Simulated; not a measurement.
MgBr$_{2}$:
```
CELL_PARAMETERS angstrom
      3.85245     0.00000     0.00000
     -1.92622     3.33632     0.00000
      0.00000     0.00000     6.52817
ATOMIC_POSITIONS crystal
  Mg 0.00000 0.00000 0.00000
  Br 0.33333 0.66667 0.22929
  Br 0.66667 0.33333 0.77071
```

Relaxed with r²SCAN. Special points in fractions of this cell's reciprocal vectors: Γ (0.000, 0.000, 0.000); M (0.500, 0.000, 0.000); K (0.333, 0.333, 0.000); A (0.000, 0.000, 0.500); L (0.500, 0.000, 0.500); H (0.333, 0.333, 0.500).

Problem. List the band energies nearest the valence-band maximum at these points for r²SCAN in a plane-wave PAW code.

Solution. In eV from the valence-band maximum; about four levels below and three above (degenerate sets whole), none deeper than 8.9 eV; points with the same levels are listed once.

```tsv
k	below	above
Γ	-0.47 -0.47 -0.07 -0.07 0.00	5.27 6.79 9.66 9.66
M	-1.47 -1.25 -0.67 -0.45	6.20 7.53 7.90
K	-2.30 -2.30 -1.68 -0.89 -0.89	6.77 9.59 9.59
A	-0.42 -0.42 -0.12 -0.12	6.34 6.76 9.54 9.54
L	-1.16 -1.00 -0.63 -0.57	6.11 7.30 8.13
H	-2.54 -2.54 -1.88 -0.49 -0.49	7.47 8.38 8.38
```

Space group P-3m1 (CdI2 type). The first step of the workflow began from a Materials Project structure, measured or hypothetical; the Crystallography Open Database files this formula in space group No. 164, but the cells were not matched. Its standing as an ambient phase is unchecked. The r²SCAN relaxation kept the symmetry of its start; its stability against distortions is not shown here. A crystal of weakly bound layers computed without a dispersion correction: the cell and the soft elastic constants depend strongly on that. Spin–orbit coupling is left out wherever it is not named.

Potentials: the later of the program's two PAW sets.
